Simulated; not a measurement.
TeRh under compression: one row to predict

The cell was found from a structure generator's guess, not taken from experiment.

Theory: DFT PBE, scalar-relativistic, plane waves, PAW. Plane waves to 420 eV, a 10×10×6 mesh through Γ for the 4-atom cell and 0.10 eV Gaussian smearing; no spin polarisation.

```cif
data_structure
_symmetry_space_group_name_H-M 'P 1'
_symmetry_Int_Tables_number 1
_cell_length_a 4.0285
_cell_length_b 4.0285
_cell_length_c 6.1005
_cell_angle_alpha 90.000
_cell_angle_beta 90.000
_cell_angle_gamma 90.000
_cell_volume 99.01
loop_
_atom_site_label
_atom_site_type_symbol
_atom_site_fract_x
_atom_site_fract_y
_atom_site_fract_z
_atom_site_occupancy
Te1 Te 0.00000 0.50000 0.72769 1
Te2 Te 0.50000 0.00000 0.27231 1
Rh1 Rh 0.50000 0.50000 0.00000 1
Rh2 Rh 0.00000 0.00000 0.00000 1
```

The cell was set to several volumes, with shape and atoms relaxed at each where symmetry leaves them free. Pressure is positive in compression, and energies count from the lowest row. No row has a gap on its mesh.

```tsv
row	V (Å³/atom)	P (GPa)	ΔE (meV/atom)
1	21.781	5.33	41.4
2	22.524	3.50	21.1
3	23.266	?	?
4	24.009	0.83	1.7
5	24.752	-0.05	0.0
6	25.494	-0.47	1.3
7	26.237	-0.75	4.3
8	27.227	-0.92	9.6
```

Problem. Find B = −V·ΔP/ΔV from rows 4 and 6 and from rows 1 and 2, and from the two its slope B′ and its value B0 at zero pressure.

Solution. Rows 4 and 6 give −(24.009 + 25.494)/2 × (-0.47 − (0.83))/(25.494 − 24.009) = 21.7 GPa at a mean pressure of 0.18 GPa. Rows 1 and 2 give −(21.781 + 22.524)/2 × (3.50 − (5.33))/(22.524 − 21.781) = 54.6 GPa at a mean pressure of 4.42 GPa. So B′ = (54.6 − 21.7)/(4.42 − (0.18)) = 7.76 and B0 = 21.7 − 7.76 × (0.18) = 20.3 GPa. A third-order Birch–Murnaghan fit to all the energies gives B0 = 20.8 GPa and B′ = 12.7.

Problem. Estimate the pressure and energy of row 3.

Solution. From row 5, V0 = 24.752 × (1 + (-0.05)/20.3) = 24.691 Å³/atom. Murnaghan's form P = (B0/B′)·[(V0/V)^B′ − 1] gives (20.3/7.76) × [(24.691/23.266)^7.76 − 1] = 1.53 GPa; the computed pressure is 2.01 GPa, so the estimate is off by -0.48 GPa. The work of compression from row 4, with the mean of the two pressures, gives ΔE = 1.7 + (1.53 + 0.83)/2 × (24.009 − 23.266)/160.2 × 1000 = 7.2 meV/atom (1 eV/Å³ = 160.2 GPa); the computed value is 8.2 meV/atom.

No dispersion correction is applied, so the spacing and binding between layers, chains or molecules are poorly described. These runs have no spin–orbit coupling, which can matter for Te. All volumes keep the k mesh of the relaxed cell. Symmetry constrained the relaxation, so the result can be a saddle point.

Wall-clock times with 4 atoms in the input, where recorded: PBE cell relaxation (2 runs), 16 to 86 s each; PBE fixed-volume relaxation (7 runs), 65 to 94 s each. They ran on one thread of Intel Xeon at 2.7 GHz. Launch command: `dft run input.yaml --threads 1 --pin off --max-ram 2560MiB --backend cpu --events-out ev --progress --plain --runs-dir out`. Each time covers all that its run computed. The hosts were shared, and the program was a development build.
